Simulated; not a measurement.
# Two-dimensional Al$_{2}$Te$_{3}$, first-principles data

Al2Te3:
```yaml
crystal:
  lattice:
    - [4.08747, 0.00000, 0.00000]
    - [-2.04373, 3.53985, 0.00000]
    - [0.00000, 0.00000, 40.00000]
  atoms:
    - { symbol: Te, position: [0.66667, 0.33333, 0.41454] }
    - { symbol: Al, position: [0.00000, 0.00000, 0.44555] }
    - { symbol: Te, position: [0.00000, 0.00000, 0.50900] }
    - { symbol: Al, position: [0.33333, 0.66667, 0.55138] }
    - { symbol: Te, position: [0.66667, 0.33333, 0.58546] }
```
The layer is periodic in x and y and isolated along z.

Method: r²SCAN+D4 (plane waves, PAW). Lattice and atoms are relaxed at this level; other levels are named.

Structure:

```
Property                                    Result
-------------------------------------  -----------
In-plane lattice                       a = 4.087 Å
Distance between the outermost nuclei       6.84 Å
```

Electronic structure:

```
Quantity                                                                                                                                                   Result
-------------------------------------------------------------------------------------------------------  --------------------------------------------------------
Band gap                                                                                                                                       1.22 eV (indirect)
Valence-band maximum                                                                                                      on the Γ–M line, 28 % of the way from Γ
Conduction-band minimum                                                                                                                                      at M
Ionisation potential (Kohn–Sham)                                                                         5.85 from the upper, 4.41 eV from the lower vacuum level
Electron affinity (Kohn–Sham)                                                                            4.63 from the upper, 3.19 eV from the lower vacuum level
Hole effective mass, in the valley on the Γ–M line, 28 % of the way from Γ                                                        0.19 along x, 0.97 along y (mₑ)
Electron effective mass with spin–orbit coupling, in the valley on the Γ–M line, 91 % of the way from Γ                           0.21 along x, 0.91 along y (mₑ)
Hole effective mass with spin–orbit coupling, in the valley at Γ                                                                 band 1: 0.45 mₑ; band 2: 0.42 mₑ
Step of the vacuum level across the layer                                                                                                                 1.44 eV
Gap with spin–orbit coupling                                                                                                                              1.15 eV
HSE06 gap on the r²SCAN+D4 cell                                                                                                                           1.49 eV
```

Space group P3m1 (polar In2Se3 (zinc-blende-like)-type). The layer was typed in or built on a layer type; whether it exists free-standing was not checked. The r²SCAN+D4 relaxation kept the symmetry of its start; its stability against distortions is not shown here. Spin–orbit coupling is left out wherever it is not named.

Potentials: the later of the program's two PAW sets.
